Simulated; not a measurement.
Relaxed Na$_{2}$Se (anti-fluorite):

```
Na2Se
1.0
    0.00000     3.39131     3.39131
    3.39131     0.00000     3.39131
    3.39131     3.39131     0.00000
Na Se
2 1
Direct
  0.25000   0.25000   0.25000
  0.75000   0.75000   0.75000
  0.00000   0.00000   0.00000
```

In this cell atom 2 (Na, nearest neighbour Se at 2.937 Å; its periodic images, 4.8 Å or more away, move with it) is moved by s along Cartesian z, unit vector (0.000, 0.000, 1.000); all other atoms and the cell stay fixed.

All values below come from r2SCAN (plane waves to 500 eV, PAW, scalar-relativistic). k mesh 7×7×7 (Γ-centred), Fermi-Dirac smearing 0.05 eV. F∥ is the force on the atom along that direction. Na2Se was relaxed with its symmetry unable to fall.

| s (Å) | F∥ (eV/Å) |
|---|---|
| -0.590 | 1.240 |
| -0.472 | 0.989 |
| -0.354 | 0.739 |
| -0.236 | 0.491 |
| -0.118 | 0.245 |
| 0.000 | 0.000 |
| 0.118 | -0.245 |
| 0.236 | -0.491 |
| 0.354 | -0.739 |
| 0.472 | -0.989 |
| 0.590 | -1.240 |

### Question
What is the force constant k = d²E/ds² of this move at s = 0?

### Answer
2.07 eV/Å². The forces along the line at the two nearest points give (0.245 − (-0.245)) / (2·0.118) = 2.08 eV/Å²; the next pair corrects for the finite step.

(For displaced atoms, the force is minus the slope of the energy, and its curvature is a force constant, which sets phonon frequencies.)
